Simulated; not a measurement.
A starting guess for GaN:

```yaml
crystal:
  lattice:
    - [2.79423, 0.00000, 0.00000]
    - [-1.39712, 2.41988, 0.00000]
    - [0.00000, 0.00000, 2.72703]
  atoms:
    - { symbol: Ga, position: [0.00000, 0.00000, 0.00000] }
    - { symbol: N, position: [0.66667, 0.33333, 0.50000] }
```

Q: What pressure does PBE in a plane-wave PAW code find here?

A: 23.3 GPa.

Q: Cell and atoms are relaxed under the start's symmetry. What changes?

A: The volume grows by 12.1 % and the energy changes by -130 meV/atom; space group P-6m2. Structure at the end of this first relaxation, on a coarse k-mesh:
```yaml
crystal:
  lattice:
    - [2.98283, 0.00000, 0.00000]
    - [-1.49142, 2.58321, 0.00000]
    - [0.00000, 0.00000, 2.68167]
  atoms:
    - { symbol: Ga, position: [0.00000, 0.00000, 0.00000] }
    - { symbol: N, position: [0.66667, 0.33333, 0.50000] }
```

A made-up cell: these elements were put on the sites of a structure type; neither database checked (COD, Materials Project) lists it. It is not the phase usual at ambient conditions (space group No. 186, 216). Symmetry was held in the PBE relaxation; its stability against distortions is not shown here.

Potentials: the earlier of the program's two PAW sets.
